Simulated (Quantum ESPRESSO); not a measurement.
## Quadrupole interaction in NaB₃H₈

```
NaB3H8
1.0
    8.15084     0.00000     0.00000
    0.00000     5.75012     0.00000
    0.00000     0.00000     4.68485
Na B H
2 6 16
Direct
  0.50000   0.54910   0.59010
  0.00000   0.45090   0.09010
  0.39090   0.25720   0.09590
  0.10910   0.74280   0.59590
  0.60910   0.25720   0.09590
  0.89090   0.74280   0.59590
  0.50000   0.99990   0.19330
  0.00000   0.00010   0.69330
  0.33500   0.28600   0.85890
  0.16500   0.71400   0.35890
  0.66500   0.28600   0.85890
  0.83500   0.71400   0.35890
  0.32910   0.38010   0.27680
  0.17090   0.61990   0.77680
  0.67090   0.38010   0.27680
  0.82910   0.61990   0.77680
  0.33010   0.05980   0.15970
  0.16990   0.94020   0.65970
  0.66990   0.05980   0.15970
  0.83010   0.94020   0.65970
  0.50000   0.95200   0.44490
  0.00000   0.04800   0.94490
  0.50000   0.83430   0.03290
  0.00000   0.16570   0.53290
```
The cell comes from the Materials Project (a computed structure). It is NaB3H8 in Pmn2₁; whether this form has been observed was not checked. Stability against distortions was not tested.

Principal values are ordered |Vxx| ≤ |Vyy| ≤ |Vzz|, η = (Vxx − Vyy)/Vzz, and C_Q = eQVzz/h is given by its size. Cores are frozen. Against all-electron runs on small test molecules, this scheme's |Vzz| missed by +19 % on B, −3 to +1 % on H. Na had no test against all-electron runs.

Quadrupole moments taken as inputs (sizes, barn, from the tables of PySCF and pymatgen): ²³Na 0.104, ¹¹B 0.0406, ²H 0.00286.

Task: What do the calculations give at each independent site (field gradients by a PBE PAW density (pw.x of a modified build of Quantum ESPRESSO, JTH datasets) with the all-electron reconstruction of Petrilli and co-workers, 30 Ha, k-mesh 3×4×5 through Γ)?

Result: 
```csv
site,site symmetry,Vzz (a.u.),η_Q,∣C_Q∣ (MHz)
"Na (atoms 1, 2)",m,-0.025,0.52,0.61 (²³Na)
"B1 (atoms 3, 4, 5, 6)",1,0.119,0.36,1.13 (¹¹B)
"B2 (atoms 7, 8)",m,0.219,0.67,2.09 (¹¹B)
"H1 (atoms 9, 10, 11, 12)",1,0.190,0.03,0.13 (²H)
"H2 (atoms 13, 14, 15, 16)",1,0.190,0.08,0.13 (²H)
"H3 (atoms 17, 18, 19, 20)",1,0.116,0.89,0.078 (²H)
"H4 (atoms 21, 22)",m,0.191,0.03,0.13 (²H)
"H5 (atoms 23, 24)",m,0.196,0.01,0.13 (²H)
```
